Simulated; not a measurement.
Phonons of a relaxed structure of Ti$_{3}$AlC by density-functional perturbation theory (low response-accuracy setting, no LO–TO term) at Γ and zone-boundary points with q components 0 or ½ of the primitive reciprocal vectors. These are PBEsol (plane waves to 420 eV, PAW, scalar-relativistic) values and carry that method's errors. Γ-centred k-mesh 12×12×12, Fermi–Dirac smearing 0.05 eV. The values are rounded to 5 cm⁻¹; in metals and narrow-gap cells they move by 10 % and more with mesh and smearing.

```yaml
crystal:
  lattice:
    - [4.14055, 0.00000, 0.00000]
    - [0.00000, 4.14055, 0.00000]
    - [0.00000, 0.00000, 4.14055]
  atoms:
    - { symbol: C, position: [0.50000, 0.50000, 0.50000] }
    - { symbol: Al, position: [0.00000, 0.00000, 0.00000] }
    - { symbol: Ti, position: [0.00000, 0.50000, 0.50000] }
    - { symbol: Ti, position: [0.50000, 0.00000, 0.50000] }
    - { symbol: Ti, position: [0.50000, 0.50000, 0.00000] }
```

Space group Pm-3m (No. 221), anti-perovskite type.

```csv
q,wavenumbers (cm⁻¹; i marks imaginary)
Γ,"0 (×3), 225 (×3), 260 (×3), 265 (×3), 710 (×3)"
"X (½, 0, 0)","165 (×3), 190 (×2), 215, 235 (×2), 265 (×3), 365, 655, 695 (×2)"
"M (½, ½, 0)","20i, 135 (×2), 190, 195 (×2), 255 (×2), 280 (×2), 345, 385, 640 (×2), 685"
"R (½, ½, ½)","120 (×3), 180 (×3), 315 (×3), 355 (×2), 415, 645 (×3)"
```

Weak imaginary modes at M (½, ½, 0) (20i cm⁻¹); so soft a mode may come from the coarse k-mesh, and no lower structure confirms it here.

Following the mode at M (½, ½, 0): The pattern moves C by 0.00, Al by 0.00, Ti by 1.00 (largest amplitude of each element, relative to the largest of all) and lowers the symmetry to P4/mbm (No. 127) in a cell of 10 atoms. On relaxation it ends in P4/mbm (No. 127), which differs from the parent in cell or symmetry but not in energy within the accuracy of the k-meshes; volume 0.0 %.

Space group P4/mbm (No. 127); a = 5.8538 Å, b = 5.8538 Å, c = 4.1428 Å, α = 90.00°, β = 90.00°, γ = 90.00°

| atom | site | symmetry | x | y | z |
|---|---|---|---|---|---|
| C | 2b | 4/m.. | 0.5000 | 0.5000 | 0.5000 |
| Al | 2d | m.mm | 0.0000 | 0.5000 | 0.0000 |
| Ti | 4h | m.2m | 0.2571 | 0.2429 | 0.5000 |
| Ti | 2a | 4/m.. | 0.0000 | 0.0000 | 0.0000 |

No spin polarisation in the result.

The first start was generated by placing the elements on the sites of a structure type. Materials Project lists a structure of Ti3AlC in the same space group, Pm-3m (No. 221); the sites were not compared with it, nor with measured phases.
